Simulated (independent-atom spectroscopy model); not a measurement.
X-ray reflectivity of CdTe / Ir / Si

Simulated: specular X-ray reflectivity by Parratt recursion with Névot-Croce roughness and Henke factors; no beam divergence or background; θ is the grazing angle of incidence, not 2θ. Photon energy 8047.8 eV; layers from the top.

```
layer  density (g/cm³)  thickness (nm)  roughness of its top (nm)
 CdTe             5.37            2.02                       0.67
   Ir            19.49            8.31                       0.67
   Si             2.33       substrate                       0.76
```

```tsv
θ (°)	log₁₀ R
0.1	-0.02
0.15	-0.03
0.2	-0.04
0.25	-0.05
0.3	-0.07
0.35	-0.09
0.4	-0.12
0.45	-0.16
0.5	-0.23
0.55	-0.35
0.6	-0.57
0.65	-0.98
0.7	-1.69
0.75	-3.30
0.8	-2.34
0.85	-2.02
0.9	-2.00
0.95	-2.11
1	-2.32
1.05	-2.61
1.1	-3.01
1.15	-3.59
1.2	-4.51
1.25	-4.17
1.3	-3.69
1.35	-3.48
1.4	-3.40
1.45	-3.42
1.5	-3.53
1.55	-3.73
1.6	-4.03
1.65	-4.52
1.7	-5.22
1.75	-5.06
1.8	-4.64
1.85	-4.46
1.9	-4.42
1.95	-4.47
2	-4.62
2.05	-4.86
2.1	-5.19
2.15	-5.60
2.2	-5.90
2.25	-5.83
2.3	-5.69
2.35	-5.65
2.4	-5.70
2.45	-5.82
2.5	-6.03
2.55	-6.32
```

The reflectivity stays below one half from 0.55° on. Away from its ends the grid shows 4 minima deeper than 0.02 in log₁₀ R, and log₁₀ R is -6.3 at 2.55°.
